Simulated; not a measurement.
**MgCl2O8: what a change does to the field gradients**

Base: an entry of the Crystallography Open Database (COD), its atoms then relaxed with PBE in this cell.

```xyz
22
Lattice="4.8571 0.0000 0.0000 0.0000 8.4172 0.0000 -3.7893 0.0000 6.9011" Properties=species:S:1:pos:R:3 pbc="T T T"
Mg    0.0000    0.0000    0.0000
Mg   -1.8946    4.2086    3.4506
Cl    0.5610    2.7859    1.7101
Cl    2.4014    6.9945    1.7405
Cl    0.5068    5.6313    5.1910
Cl   -1.3337    1.4227    5.1607
O     0.5477    1.3414    1.4732
O     2.4147    5.5499    1.9774
O     0.5201    7.0758    5.4280
O    -1.3469    2.8672    4.9237
O    -0.8206    3.2065    1.9748
O     3.7831    7.4151    1.4758
O     1.8884    5.2106    4.9263
O    -2.7153    1.0021    5.4254
O     1.3435    2.9961    2.9447
O     1.6189    7.2047    0.5059
O    -0.2757    5.4211    3.9564
O    -0.5512    1.2125    6.3953
O     1.1115    3.4879    0.6002
O     1.8509    7.6965    2.8503
O    -0.0438    4.9293    6.3009
O    -0.7831    0.7207    4.0508
```

Atom numbers follow the list; atoms alike are taken as one site, whose name carries the number of the first.

Computed with an electronic-structure code: DFT, PBE, plane waves and PAW, scalar-relativistic, 420 eV cutoff, Γ-centred 5×3×3 k-points, Fermi–Dirac smearing 0.02 eV.

(1) Variant: atom 20 (O) moved by 0.10 Å along (0.038, 0.009, 0.092) Å. What happens to the gradients (10²¹ V/m²)?

Answers

(1) 

```csv
site,atoms,V_zz base,η base,V_zz variant,η variant
Mg1,1,-0.21,0.38,-0.23,0.18
Cl4,4,-2.08,0.63,-1.90,0.76
Cl6,6,-2.08,0.63,-2.11,0.61
O8,8,19.89,0.08,19.97,0.05
O9,9,19.89,0.08,19.89,0.08
O10,10,19.89,0.08,19.89,0.08
O12,12,19.92,0.09,19.99,0.08
O13,13,19.92,0.09,19.93,0.09
O14,14,19.92,0.09,19.91,0.09
O16,16,20.1,0.05,20.1,0.09
O17,17,20.1,0.05,20.2,0.05
O18,18,20.1,0.05,20.1,0.05
O20,20,18.36,0.03,21.7,0.06
O22,22,18.36,0.03,18.37,0.03
```

The largest change of V_zz is on O20, from 18.36 to 21.7. In per cent, |V_zz| changes by -9 to +2 on Cl, 0 to +18 on O (all sites that start above 0.5). Where |V_zz| stays above 0.1, η moves most on Mg1, from 0.38 to 0.18. The table leaves out 7 of the 21 sites, with |V_zz| up to 20.15; their tensors move by 0.02 at most along any direction. The statements above cover all sites. The number of symmetry-distinct sites goes from 6 to 22.

For the variant: The atoms aren't relaxed after the move (largest force 2.9 eV/Å).

Of two timed runs behind this (inputs of 22 atoms), the shorter needed 95 s of wall time and the longer 2.8 min, on 2 threads of Arm Neoverse N1. Launch command: `dft run input.yaml --threads 2 --pin off --max-ram 5120MiB --backend cpu --events-out ev --progress --plain --runs-dir out`. The hosts were shared, so the times are rough. The program was a development build.
